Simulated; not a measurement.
A run. Input:

Input:
```yaml
crystal:
  lattice:
    - [4.60454379, 0.0, 0.0]
    - [0.0, 3.0704314481, 0.0]
    - [-1.540404124, 0.0, 6.7805166087]
  atoms:
    - { symbol: Nb, position: [0.6900711988, 0.0, 0.3238847426] }
    - { symbol: Nb, position: [0.3099288012, 0.0, 0.6761152574] }
    - { symbol: Nb, position: [0.0, 0.0, 0.0] }
    - { symbol: Ru, position: [0.5, 0.5, 0.0] }
    - { symbol: Ru, position: [0.2050810405, 0.5, 0.3482009376] }
    - { symbol: Ru, position: [0.7949189595, 0.5, 0.6517990624] }
kpoints:
  mp_grid: { grid: [9, 13, 6] }
basis: { xc_grid: 2 }
hamiltonian:
  xc: pbe
  pseudopotentials: { paw: { folder: ./paw }, kind: paw }
scf:
  occupations: { method: gaussian, width: 0.1 }
relax:
  f_tol: 0.01
  max_steps: 60
  cell: { stress_tol: 0.015 }
output: { eigenvalues: true }
```

Output (shortened):

```
Pseudopotential: Nb, paw, valence charge 13
Pseudopotential: Ru, paw, valence charge 16
Functional definition: PBE
Crystal: 6 atoms, lattice volume = 95.863 Å³
Basis set: ecut = 420 eV, 1879 PW (Γ), exchange–correlation on 64×48×96 points (8 copies of the dense FFT grid, shifted against one another)
Bands: 53, of which v1, the nominal top of the filled ones, is band 44 counted from 1 (43 counted from 0)
Symmetry: 4 space group operations
Space group: P2/m (ITA 10), of the structure as read, at distance tolerance 4.6e-5 Å
k-points: 196 of 702
SCF 1 converged in 8 iterations: F = -31294.414468 eV  dr2 = 7.33e-8
relax step   1: F+E_penalty+E_count = -31294.41446832 eV  Δ(F+E_penalty+E_count) = +0.000e0 eV  max|allowed force component| = 2.235e-2 eV/Å  Δτ_max = 0.0000 Å  P = -0.099 GPa  Ω = 95.863 Å³  (8 SCF iters, dr2 threshold 1.00e-7 eV, accepted)
Crystal: 6 atoms, lattice volume = 95.706 Å³
SCF 2 converged in 6 iterations: F = -31294.414350 eV  dr2 = 6.37e-9
relax step   2: F+E_penalty+E_count = -31294.41435022 eV  Δ(F+E_penalty+E_count) = +1.181e-4 eV  max|allowed force component| = 2.173e-2 eV/Å  Δτ_max = 0.0082 Å  P = +0.256 GPa  Ω = 95.706 Å³  energy of the carried Pulay correction = +1.051e-4 eV  (6 SCF …
Crystal: 6 atoms, lattice volume = 95.823 Å³
SCF 3 converged in 8 iterations: F = -31294.414724 eV  dr2 = 3.50e-12
relax step   3: F+E_penalty+E_count = -31294.41472364 eV  Δ(F+E_penalty+E_count) = -2.553e-4 eV  max|allowed force component| = 2.920e-3 eV/Å  Δτ_max = 0.0039 Å  P = -0.015 GPa  Ω = 95.823 Å³  energy of the carried Pulay correction = +2.676e-5 eV  (8 SCF iters, accepted)
Crystal: 6 atoms, lattice volume = 95.812 Å³
SCF 4 converged in 6 iterations: F = -31294.414737 eV  dr2 = 4.52e-12
relax step   4: F+E_penalty+E_count = -31294.41473744 eV  Δ(F+E_penalty+E_count) = -1.380e-5 eV  max|allowed force component| = 1.259e-3 eV/Å  Δτ_max = 0.0002 Å  P = +0.011 GPa  Ω = 95.812 Å³  energy of the carried Pulay correction = +3.376e-5 eV  (6 SCF …
Crystal: 6 atoms, lattice volume = 95.818 Å³
Basis set: ecut = 420 eV, 1887 PW (Γ), exchange–correlation on 64×48×96 points (8 copies of the dense FFT grid, shifted against one another)
SCF 5 converged in 6 iterations: F = -31294.414739 eV  dr2 = 1.04e-11
relax step   5: F+E_penalty+E_count = -31294.41473850 eV  Δ(F+E_penalty+E_count) = -1.062e-6 eV  max|allowed force component| = 1.051e-3 eV/Å  Δτ_max = 0.0004 Å  P = -0.002 GPa  Ω = 95.818 Å³  energy of the carried Pulay correction = +2.998e-5 eV  (6 SCF …
Crystal: 6 atoms, lattice volume = 95.818 Å³
SCF 6 converged in 8 iterations: F = -31294.414717 eV  dr2 = 4.55e-17
relax step   6: F+E_penalty+E_count = -31294.41471717 eV  Δ(F+E_penalty+E_count) = +2.133e-5 eV  max|allowed force component| = 1.054e-3 eV/Å  Δτ_max = 0.0000 Å  P = -0.002 GPa  Ω = 95.818 Å³  stress off target by 5.92e-3 GPa  SCF on the basis re-selected at …
SCF converged after 8 iterations
Stability not checked: this state was not tested for a lower state beside it, because too few of the mixer's solves of this state at the end of the SCF gave a …
Free energy (F): -31294.414717 eV
Harris-Foulkes:  -31294.414717 eV  (|F-HF|=7.28e-12)
Internal energy: -31294.381401 eV  (E = F + TS)
E sigma→0 (E₀):  -31294.398059 eV
Entropy (-TS):   -0.033317 eV (-5.553 meV/atom)
Fermi energy:    20.308484 eV
--- Per-component energies (eV) ---
  E_band       = -444.317948
  E_kinetic    = 2497.804839
  E_local      = -6165.953646  (includes V_loc(G=0)·N_el)
  E_nonlocal   = 1522.165344
  E_hartree    = 2080.482720
  E_xc         = -1007.438177
  E_vxc        = -1247.078346  (∫ρ·V_xc dr)
  E_paw        = -19751.303265  (= ΣΔE_a)
  E_vpaw       = -1212.223660  (= ΣTr[D̂ρ^β])
  E_aug_tail   = 0.002084  (compensation charges beyond the density's cutoff)
  E_ewald      = -10470.141298
  E_smearing   = -0.033317  (= −TS)
  E_closure    = 0.000000  (closes the sum)
  Σ components = -31294.414717   (vs F -31294.414717, Δ=0.00e0)
--- Forces (eV/Å), atoms counted from 1 ---
  atom   1  Nb    -0.00011509     0.00000000    -0.00105368
  atom   2  Nb     0.00011509     0.00000000     0.00105368
  atom   3  Nb     0.00000000     0.00000000     0.00000000
  atom   4  Ru     0.00000000     0.00000000     0.00000000
  atom   5  Ru    -0.00065823     0.00000000     0.00095553
  atom   6  Ru     0.00065823     0.00000000    -0.00095553
  max |Σ_I F_I| component: 0.00e0 eV/Å
--- Stress (GPa, compression-positive) ---
        0.001905       0.000000       0.003362
        0.000000      -0.005920       0.000000
        0.003362       0.000000      -0.003068
  P = ⅓ Tr σ = -0.0024 GPa (-0.024 kbar)
--- Band table (eV; the first three rows and the last of 196) ---
  k-point 0: bands = ["-52.4012", "-52.3751", "-52.3658", "-34.9560", "-34.9365", "-34.7739", "-22.4752", "-22.4334", "-22.4126", "-22.4094", "-22.3707", "-22.3496", "-22.3137", "-22.3137", "-22.2991", "-11.1713", "-11.0962", "-11.0292", "-10.9492", …
  k-point 1: bands = ["-52.4011", "-52.3754", "-52.3656", "-34.9552", "-34.9375", "-34.7737", "-22.4816", "-22.4349", "-22.4169", "-22.3943", "-22.3706", "-22.3488", "-22.3173", "-22.3140", "-22.2990", "-11.1900", "-11.0742", "-11.0204", "-10.9492", …
  k-point 2: bands = ["-52.4009", "-52.3759", "-52.3653", "-34.9534", "-34.9399", "-34.7731", "-22.4920", "-22.4372", "-22.4173", "-22.3729", "-22.3703", "-22.3473", "-22.3272", "-22.3145", "-22.2987", "-11.2135", "-11.0467", "-11.0016", "-10.9454", …
  k-point 195: bands = ["-52.3897", "-52.3612", "-52.3586", "-34.9003", "-34.8979", "-34.7298", "-22.5256", "-22.4824", "-22.4608", "-22.4574", "-22.4260", "-22.4039", "-22.3512", "-22.3273", "-22.3090", "-11.2562", "-11.2374", "-11.1833", "-11.0659", …
--- Relaxed structure (5 steps of the walk, 4 accepted, 1 SCFs on fresh bases) ---
  F+E_penalty+E_count = -31294.41471717 eV   max|allowed force component| = 1.054e-3 eV/Å   (the final SCF, on the basis selected at the relaxed cell)
  cell:  # Å, volume = 95.8179 Å³
    - [4.6095149315594295, 0.0, 8.12825363041612e-5]
    - [0.0, 3.0665716012778046, -1.9527058759233328e-19]
    - [-1.5419474754580007, -4.372592018190902e-19, 6.778547368321623]
  atoms:
    - { symbol: Nb, position: [0.690497505328375, 0.0, 0.3237089083647616] }
    - { symbol: Nb, position: [0.30950249467162516, 0.0, 0.6762910916352384] }
    - { symbol: Nb, position: [0.0, -8.156630584998156e-56, 0.0] }
    - { symbol: Ru, position: [0.5, 0.5, 0.0] }
    - { symbol: Ru, position: [0.20591355960258123, 0.5, 0.3479773536871398] }
    - { symbol: Ru, position: [0.7940864403974187, 0.5, 0.6520226463128602] }
```

Cost: very roughly 9 core-minutes on shared cores.

The start of the workflow was typed in or built on a structure type; neither database checked (COD, Materials Project) lists it. COD files the formula under space group No. 123, 221. Its standing as an ambient phase is unchecked. The cell was relaxed with PBE under the symmetry of its start; its stability against distortions is not shown here. The run is not spin-polarised. Scalar-relativistic: spin–orbit coupling is off unless named, which matters more the heavier the elements.

Potentials: the earlier of the program's two PAW sets.

The program is a plane-wave DFT code.
